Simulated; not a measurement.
Problem. Free-standing sheets of As, non-polar puckered (black-phosphorus)-type layer and VN4Si2, MA2Z4 (prismatic core, outer Z over the empty site)-type layer are relaxed with r²SCAN+D4 (plane waves, PAW). Aligned at the vacuum level, what band offsets and what type of junction result?

Solution. As: VBM -4.92, CBM -3.83 eV; VN4Si2: VBM -5.66, CBM -5.17 eV. Valence offset 0.74 eV (As higher), conduction offset 1.33 eV (VN4Si2 lower): type III (broken gap).

Natural alignment of Kohn–Sham levels: no interface dipole, strain or quasiparticle shift.

Spin orders computed, not proven ground states: VN4Si2, MA2Z4 (prismatic core, outer Z over the empty site)-type layer ferromagnetic. All cells were relaxed under the symmetry of their starts (and spin orders); stability against distortions was not tested throughout. Scalar-relativistic: spin–orbit coupling is off unless named, which matters more the heavier the elements. Constructed layers (a layer type filled with these elements): As, non-polar puckered (black-phosphorus)-type layer; VN4Si2, MA2Z4 (prismatic core, outer Z over the empty site)-type layer.

Potentials: the later of the program's two PAW sets.
